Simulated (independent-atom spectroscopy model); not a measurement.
## X-ray fluorescence of LaNiSnH₂

Material: LaNiSnH₂, density 7.115 g/cm³ (from a DFT-relaxed cell). Calculated with the Sherman equation for a thick sample under monochromatic light: primary fluorescence only, ideal detector. Only a fixed set of main lines is modelled (Kα, Kβ; from Sc Lℓ, Lη, Lα, Lβ1-4,6,15, Lγ1-3; from Gd Mα and Mβ, which are rough), and Siegbahn partners within 80 eV are merged at their weighted mean. Lines under 1 keV or 0.3 % are left out.

Conditions: 20.216 keV photons, incidence 60°, take-off 40° from the surface.

| energy (keV) | assignment | relative intensity | depth (μm) |
| --- | --- | --- | --- |
| 3.443 | Sn Lα1,2 | 5.8 | 1.6 |
| 3.663 | Sn Lβ1 | 3.1 | 1.9 |
| 3.734 | Sn Lβ3,4 | 3.0 | 2.0 |
| 3.905 | Sn Lβ2,15 | 0.93 | 2.2 |
| 4.121 | La Lℓ | 0.53 | 1.6 |
| 4.132 | Sn Lγ1 | 0.31 | 1.6 |
| 4.376 | Sn Lγ2,3 | 0.45 | 1.5 |
| 4.649 | La Lα1,2 | 13.8 | 1.6 |
| 5.042 | La Lβ1 | 9.9 | 1.9 |
| 5.062 | La Lβ4 | 2.4 | 1.9 |
| 5.143 | La Lβ3 | 3.9 | 2.0 |
| 5.384 | La Lβ2,15 | 3.2 | 2.3 |
| 5.792 | La Lγ1 | 1.6 | 1.9 |
| 6.069 | La Lγ2,3 | 1.3 | 1.8 |
| 7.472 | Ni Kα1,2 | 100.0 | 2.8 |
| 8.265 | Ni Kβ1,3 | 17.3 | 3.5 |

The depth is the 1/e sampling depth of each line in this geometry.

Task: How do the shares of the listed intensity compare with the atomic fractions?

Result: Ni: 69.9 % of the intensity, 20.0 % of the atoms; La: 21.9 % of the intensity, 20.0 % of the atoms; Sn: 8.1 % of the intensity, 20.0 % of the atoms. Excitation, fluorescence yield and absorption in the matrix differ from line to line. No peak is listed for H (not excited, outside the range or under the cut).
